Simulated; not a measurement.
HfN, first-principles data

HfN:
```cif
data_Hf2N2
_chemical_formula_sum 'Hf2 N2'
_space_group_name_H-M_alt 'P 1'
_space_group_IT_number 1
_cell_length_a 5.75936
_cell_length_b 5.75936
_cell_length_c 5.75936
_cell_angle_alpha 150.265
_cell_angle_beta 150.265
_cell_angle_gamma 42.552
loop_
_space_group_symop_operation_xyz
  'x, y, z'
loop_
_atom_site_label
_atom_site_type_symbol
_atom_site_fract_x
_atom_site_fract_y
_atom_site_fract_z
_atom_site_occupancy
Hf1 Hf 0.00409 0.00409 0.00000 1
Hf2 Hf 0.75409 0.25409 0.50000 1
N1 N 0.41191 0.41191 0.00000 1
N2 N 0.16191 0.66191 0.50000 1
```

Space group I4_1md (No. 109); conventional cell a = b = 2.9555 Å, c = 10.7336 Å, α = β = γ = 90.00°.

Method: the unnamed program at the PBEsol level (PAW). Geometry: relaxed at this level of theory. Other levels are named where they apply.

### Cell and energy

| Quantity | Result |
|---|---|
| Volume per atom | 11.72 Å³ |
| Density | 13.64 g/cm³ |
| Formation energy from the elements (no fitted shifts) | -140 kJ/mol-atom |

### Electronic structure

| Item | Result |
|---|---|
| Electronic character | metallic (no gap) |
| Density of states at the Fermi level | 0.71 states/eV per atom (mean over ±0.08 eV) |

A made-up cell: these elements were put on the sites of a structure type; neither database checked (COD, Materials Project) lists it. It is not the phase usual at ambient conditions (space group No. 225). The PBEsol relaxation kept the symmetry of its start; its stability against distortions is not shown here. The run is not spin-polarised. The references are the lowest solids computed at this level, not always the standard phases (solids in place of the gases). Scalar-relativistic: spin–orbit coupling is off unless named, which matters more the heavier the elements.

Potentials: the earlier of the program's two PAW sets. The files were generated under PBE; for other functionals the program regenerates the frozen cores, and for LDA and PBEsol the local potential too.
